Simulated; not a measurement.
Course of a relaxation: AlInSb2

Recipe of this trial structure of AlInSb2: random cell by space group and Wyckoff sites (P-6m2, No. 187). Lengths were set from tabulated atomic sizes, so they are only a guess.

```yaml
crystal:
  lattice:
    - [3.97447, 0.00000, 0.00000]
    - [-1.98723, 3.44199, 0.00000]
    - [0.00000, 0.00000, 8.20045]
  atoms:
    - { symbol: Al, position: [0.00000, 0.00000, 0.00000] }
    - { symbol: In, position: [0.33333, 0.66667, 0.00000] }
    - { symbol: Sb, position: [0.33333, 0.66667, 0.22707] }
    - { symbol: Sb, position: [0.33333, 0.66667, 0.77293] }
```

Method: DFT PBE, scalar-relativistic, plane waves, PAW. Cutoff 420 eV, Gaussian smearing, Γ-centred meshes. Cell and atoms relax first on a coarse mesh and then on a finer one. In between, the cell is made exact in the group found at 0.06 Å. In metals the finer mesh still leaves noise of several meV/atom or more. The steps can't lower the symmetry of their start. No spin polarisation.

Steps on the 6×6×2 mesh (4 atoms, 10 steps). The free energy counts from the last step; the plane-wave basis is renewed at times, which shifts energy and pressure.

```csv
step,ΔF (meV/atom),V (Å³/atom),P (GPa),largest force component (eV/Å)
1,5191.3,28.05,84.05,39.760
2,1820.9,29.13,40.69,15.292
3,724.0,32.18,20.59,7.241
4,173.3,36.24,7.47,2.710
5,42.6,39.82,2.07,0.980
6,17.1,40.97,-0.52,0.047
7,11.8,39.70,-0.02,0.147
8,8.9,38.67,0.21,0.103
9,8.1,38.72,-0.01,0.014
10,0.0,38.72,0.33,0.017
```

Steps on the 12×12×6 mesh (4 atoms, 9 steps). The free energy counts from the last step; the plane-wave basis is renewed at times, which shifts energy and pressure.

| step | ΔF (meV/atom) | V (Å³/atom) | P (GPa) | largest force component (eV/Å) |
| --- | --- | --- | --- | --- |
| 1 | 116.9 | 38.72 | 0.03 | 0.174 |
| 2 | 84.4 | 37.42 | 0.35 | 0.408 |
| 3 | 68.9 | 37.76 | 0.00 | 0.664 |
| 4 | 11.8 | 37.59 | 1.69 | 0.234 |
| 5 | 3.8 | 39.86 | -0.29 | 0.255 |
| 6 | 4.2 | 40.99 | 0.10 | 0.476 |
| 7 | 0.6 | 40.02 | 0.00 | 0.077 |
| 8 | 0.4 | 40.28 | -0.01 | 0.007 |
| 9 | 0.0 | 40.28 | 0.00 | 0.008 |

The relaxed structure:

```
Al In Sb
1.0
     4.66387    0.00000    0.00000
    -2.33194    4.03903    0.00000
     0.00000    0.00000    8.55332
Al In Sb
1 1 2
Direct
  0.00000 0.00000 0.00000
  0.33333 0.66667 0.00000
  0.33333 0.66667 0.34668
  0.33333 0.66667 0.65332
```

The symmetry stays P-6m2 (No. 187). The volume per atom grows by 43.6 %, from 28.0 to 40.3 Å³. The shortest distance goes from 1.86 Å (In–Sb) to 2.62 Å (Sb–Sb). The ratio c/a of the conventional cell changes by a factor of 0.89. The energy falls by about 5.3 eV/atom (the start's value is from the coarse mesh). Al has 3 In at 2.69 Å; In is surrounded by 3 Al at 2.69 Å and 2 Sb at 2.97 Å; around Sb lie 1 Sb at 2.62 Å and 1 In at 2.97 Å.

```json
{"Volume per atom": "40.28 Å³", "Density": "3.97 g/cm³", "Formation energy": "+0.75 eV/atom", "Gap on the 12×12×6 mesh of the 4-atom cell": "0 eV (a metal)"}
```

Energies over the elements count from the elements' standard structures at the same level, with no fitted energy shifts.

The last run used Gaussian smearing of 0.10 eV. Spin–orbit coupling, which can matter for Sb, is left out. A structure relaxed within its symmetry needn't be a true minimum. In all, the 3 runs took 3.8 min on 1 thread of Intel(R) Xeon(R) 6975P-C (Granite Rapids) (shared host). Another cell of AlInSb2 relaxed alike, in P-4m2 (a Materials Project cell), lies 0.89 eV/atom lower, so this cell isn't the stable form at this level.
